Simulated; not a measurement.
CsGeBr₃ (cubic perovskite, Pm-3m) at seven volumes, PBE in a plane-wave PAW code, scaled uniformly. One row is withheld.

```
V (Å³/atom)  P (GPa)
-----------  -------
31.957             ?
33.010          1.60
34.064          0.73
35.117          0.00
36.171         -0.62
37.224         -1.15
38.278         -1.60
```

Fit the shown pressures and predict the withheld one.

P = (3/2)B₀(x^(7/2) − x^(5/2))[1 + (3/4)(B′ − 4)(x − 1)] with x = (V₀/V)^(2/3). Least squares on the six rows gives V₀ = 35.117 Å³/atom, B₀ = 22.5 GPa, B′ = 4.48. At V = 31.957, x = 1.0649 and P = 2.62 GPa. The run itself gave 2.62 GPa.

The first step of the workflow began from a Materials Project structure, measured or hypothetical; the Crystallography Open Database copy checked does not list it. Its standing as an ambient phase is unchecked. The cell was relaxed with PBE under the symmetry of its start; whether a distortion lowers the energy is not shown. Scalar-relativistic: spin–orbit coupling is off unless named, which matters more the heavier the elements.

Potentials: the later of the program's two PAW sets.
